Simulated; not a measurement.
Surface loss at microwave frequencies, Drude damping in the near infrared and electronic heat conduction all follow from the resistivity and the plasma energy of a metal.

The yardstick is fcc Ag. Frequency 100 GHz, photon energy 0.8 eV, T = 300 K, Lorenz number 2.44×10⁻⁸ WΩ/K². All rows are cubic metals, run without spin polarisation.

Computed with a plane-wave PAW program. resistivity, plasma energy, N(E_F): PBEsol, Boltzmann equation with harmonic phonons, 300 K, mean over directions.

Whether these are the forms stable at ambient conditions was not checked: LuPt3 (Cu3Au type); YZn (CsCl type); TiPd3 (Cu3Au type); LiZn (Fd-3m, cF16). Spin–orbit coupling is left out unless named.

| crystal | ρ (μΩ·cm) | ħω_p (eV) | N(E_F) (states/eV/atom) |
|---|---|---|---|
| fcc Ir | 4.4 | 10.7 | 0.89 |
| fcc Pt | 7.5 | 9.0 | 2.03 |
| LuPt3 (Cu3Au type) | 14 | 5.0 | 0.80 |
| YZn (CsCl type) | 67 | 4.0 | 1.50 |
| TiPd3 (Cu3Au type) | 12 | 2.6 | 0.29 |
| fcc Ca | 9.7 | 4.1 | 1.58 |
| fcc Al | 2.3 | 12.4 | 0.40 |
| fcc Ag, reference | 1.6 | 9.2 | 0.26 |
| LiZn (Fd-3m, cF16) | 7.2 | 7.9 | 0.30 |

Working rules: R_s = √(πfμ₀ρ) = 6.283 mΩ × √(f ρ); ħγ = ħε₀ω_p²ρ = 0.1345 meV × (ħω_p)² ρ; quality = ω/γ; κ_e = L₀T/ρ = 732/ρ.

From the table, find surface resistance, damping ħγ, Drude quality and electronic κ for fcc Ir.


R_s = 6.283 × √(100 × 4.4) = 130 mΩ; ħγ = 0.1345 × 10.7² × 4.4 = 67.8 meV; Drude quality: 800/67.8 = 12; κ_e = 732/4.4 = 170 W/(m·K).

Rank all rows by Drude quality, highest first.

The same steps for every row:

| crystal | surface resistance (mΩ) | damping ħγ (meV) | Drude quality | electronic κ (W/(m·K)) |
|---|---|---|---|---|
| fcc Ir | 130 | 67.8 | 12 | 170 |
| fcc Pt | 170 | 81.7 | 9.8 | 98 |
| LuPt3 (Cu3Au type) | 240 | 47.1 | 17 | 52 |
| YZn (CsCl type) | 510 | 144 | 5.6 | 11 |
| TiPd3 (Cu3Au type) | 220 | 10.9 | 73 | 61 |
| fcc Ca | 200 | 21.9 | 37 | 75 |
| fcc Al | 95 | 47.6 | 17 | 320 |
| fcc Ag, reference | 79 | 18.2 | 44 | 460 |
| LiZn (Fd-3m, cF16) | 170 | 60.4 | 13 | 100 |

In order of Drude quality, highest first: TiPd3 (Cu3Au type) (73 ± 14), fcc Ag (44 ± 8.2) ≈ fcc Ca (37 ± 6.9), LuPt3 (Cu3Au type) (17 ± 3.2) ≈ fcc Al (17 ± 3.2) ≈ LiZn (Fd-3m, cF16) (13 ± 2.5) ≈ fcc Ir (12 ± 2.2) ≈ fcc Pt (9.8 ± 1.8), YZn (CsCl type) (5.6 ± 1.0). The ± follows from allowances picked for this note (resistivity 12 %, plasma energy 4 %, 12 % for the model), carried to first order and added in quadrature; ≈ joins neighbours closer than their two ± added in quadrature. At the edge of that rule, so that a last digit could turn the call: fcc Al and LiZn (Fd-3m, cF16). 1 of the 8 others clearly beat the reference on this figure.

How does resistivity vary with N(E_F) across these crystals?

The usual expectation is that resistivity rises with N(E_F) (a high density of slow d states gives more final states to scatter into without carrying much current). These rows show that weakly (rank correlation 0.40 over 9 rows); without TiPd3 (Cu3Au type) it is 0.62.

Only phonon scattering is included, so films lose more. For fcc Ca the computed resistivity is far above the measured one, so its surface resistance here is too high and its electronic κ too low. Interband absorption, often the larger optical loss, is outside the Drude quality. Resistivities move by up to 12 % from half the mesh. The rows are a sample of cubic metals; oxides, V to Ni (no spin in these runs) and Tl, Pb, Bi were not drawn. Limits of the draw: cubic metals without O, V to Ni, Tl, Pb or Bi. As a rule kept out of such tables: 4f compounds, open-shell compounds run without a Hubbard term, cells found unstable in the tests at hand, cells close to a higher symmetry, and runs set to a pressure or over 12 % in volume from the crystal's fullest run.
